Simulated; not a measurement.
The cell whose phonons are given is a generated cell of SnO: the first start was made by placing the elements on the sites of a structure type, and the end was not matched to a known phase here, so it may be hypothetical. Known forms of SnO include space group No. 129.

Phonons of a relaxed structure of SnO by density-functional perturbation theory (low response-accuracy setting, no LO–TO term) at Γ and zone-boundary points with q components 0 or ½ of the primitive reciprocal vectors. Level of theory: r2SCAN (plane waves to 500 eV, PAW, scalar-relativistic). Γ-centred k-mesh 8×8×4, Fermi–Dirac smearing 0.05 eV. The values are rounded to 5 cm⁻¹; in metals and narrow-gap cells they move by 10 % and more with mesh and smearing.

```
CELL_PARAMETERS angstrom
      3.19768     0.00000     0.00000
      0.00000     3.19768     0.00000
      0.00000     0.00000     6.24874
ATOMIC_POSITIONS crystal
  Sn 0.00000 0.50000 0.00000
  Sn 0.50000 0.00000 0.50000
  O  0.50000 0.50000 0.25000
  O  0.50000 0.50000 0.75000
```

Space group P4₂/mmc (No. 131).

Is this structure dynamically stable at those wavevectors?

It is dynamically unstable: imaginary modes at Γ (40i cm⁻¹), X (½, 0, 0) (50i cm⁻¹), Z (0, 0, ½) (25i cm⁻¹).

Give the phonon wavenumbers.


```csv
q,wavenumbers (cm⁻¹; i marks imaginary)
Γ,"40i (×2), 0 (×3), 195 (×2), 215, 255, 330 (×2), 410"
"X (½, 0, 0)","50i, 90 (×2), 115, 120, 170, 215, 270, 275, 325, 345, 395"
"M (½, ½, 0)","90, 105 (×2), 125, 180, 220 (×2), 255, 260, 325 (×2), 395"
"Z (0, 0, ½)","25i (×2), 65 (×2), 145 (×2), 270 (×4), 320 (×2)"
```

The atoms are displaced along the most unstable mode at X (½, 0, 0) (largest move 0.15 Å) and cell and atoms are relaxed. What results?

The pattern moves Sn by 1.00, O by 0.00 (largest amplitude of each element, relative to the largest of all) and lowers the symmetry to Pmma (No. 51) in a cell of 8 atoms. On relaxation it does not go back: it reaches Pmma (No. 51), 0.05 eV/atom below the parent; volume -2.4 %.

SnO is modelled in the orthorhombic space group Pmma (No. 51), Pearson symbol oP8. Conventional cell: a = 6.0151 Å, b = 5.8925 Å, c = 3.5195 Å, α = 90.00°, β = 90.00°, γ = 90.00°. Sn1 on 2e is coordinated by 4 O at 2.223 Å. Sn2 on 2b has 4 O at 2.302 Å (square planar). O on 4h is surrounded by 4 Sn at 2.223–2.302 Å. (Neighbours: up to the widest gap in distance over summed covalent radii, below 1.35, at either atom; cation-cation and far metal-metal contacts left out.)

The atoms are displaced along the most unstable mode at Γ (one member of a degenerate set) (largest move 0.15 Å) and cell and atoms are relaxed. What results?

The pattern moves Sn by 1.00, O by 0.98 (largest amplitude of each element, relative to the largest of all) and lowers the symmetry to Pmm2 (No. 25) in a cell of 4 atoms. On relaxation it does not go back: it reaches Pmm2 (No. 25), 0.07 eV/atom below the parent; volume +26.3 %.

SnO is taken in the orthorhombic space group Pmm2 (No. 25), Pearson symbol oP4. Conventional cell: a = 3.0532 Å, b = 5.6749 Å, c = 4.6558 Å, α = β = γ = 90.00°. Sn1 on 1a has 4 O at 2.170 Å. Sn2 on 1d has 2 O at 2.036 Å (bent). O on 2h is coordinated by 1 Sn at 2.036 Å and 2 Sn at 2.170 Å. (Neighbours: up to the widest gap in distance over summed covalent radii, below 1.35, at either atom; cation-cation and far metal-metal contacts left out.)

No spin polarisation in the result.
